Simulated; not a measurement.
Method: DFT PBE, scalar-relativistic, plane waves, PAW. All cells share a 420 eV cutoff and Γ-centred k meshes spaced at most about 0.3 Å⁻¹ (2π included). No spin polarisation.

Energies over the elements count from the elements' standard structures at the same level (H₂ as a molecule), with no fitted energy shifts.

All energies are static (0 K, no zero-point motion). Kohn–Sham gaps at this level usually fall short of measured ones. With hydrogen, zero-point motion can shift formation energies by some tens of meV/atom.

The competitors are the elements and 1 reference phase of this chemical system (from databases or known types: BeH2), relaxed at the same level; other known phases may be missing.

Question: Propose a crystal containing Be and H that lies within 0.1 eV/atom of the hull of database phases or under it, with a gap near 5.3 eV.

Answer: BeH2, space group Cc (No. 9), at -0.064 eV/atom against the elements, with a gap of 5.31 eV on its mesh. Be on its first site has 4 H at 1.42–1.44 Å; around Be on its second site lie 4 H at 1.43–1.44 Å; Be on its third site is surrounded by 4 H at 1.42–1.44 Å; H on its first site has 2 Be at 1.42–1.44 Å; 5 more sites not described.

```cif
data_structure
_symmetry_space_group_name_H-M 'P 1'
_symmetry_Int_Tables_number 1
_cell_length_a 7.2511
_cell_length_b 7.2511
_cell_length_c 4.0868
_cell_angle_alpha 90.072
_cell_angle_beta 90.072
_cell_angle_gamma 119.891
_cell_volume 186.29
loop_
_atom_site_label
_atom_site_type_symbol
_atom_site_fract_x
_atom_site_fract_y
_atom_site_fract_z
_atom_site_occupancy
Be1 Be 0.44823 0.88376 0.28973 1
Be2 Be 0.55314 0.43673 0.66300 1
Be3 Be 0.88376 0.44823 0.78973 1
Be4 Be 0.56203 0.11627 0.79061 1
Be5 Be 0.11627 0.56203 0.29061 1
Be6 Be 0.43673 0.55314 0.16300 1
H1 H 0.55318 0.08724 0.13912 1
H2 H 0.46524 0.91283 0.63853 1
H3 H 0.22675 0.78351 0.20472 1
H4 H 0.56556 0.77656 0.22736 1
H5 H 0.77656 0.56556 0.72736 1
H6 H 0.43474 0.21319 0.73176 1
H7 H 0.53485 0.44662 0.31418 1
H8 H 0.44662 0.53485 0.81418 1
H9 H 0.78351 0.22675 0.70472 1
H10 H 0.08724 0.55318 0.63912 1
H11 H 0.91283 0.46524 0.13853 1
H12 H 0.21319 0.43474 0.23176 1
```

The lowest competing phase:

```json
{"phase": "BeH2", "space group": "Ibam (No. 72)", "source": "Materials Project", "share of atoms": "1.0000", "ΔE_f (eV/atom)": "-0.053"}
```

The candidate lies 11 meV/atom below it. The candidate matches no cell in the subsets of the Crystallography Open Database and the Materials Project at hand. So it is stable against the phases compared, though an unlisted phase or errors of the functional could undo that. Whether it is a true minimum wasn't tested by phonons. The answer needn't be unique; the calculation gave this one.
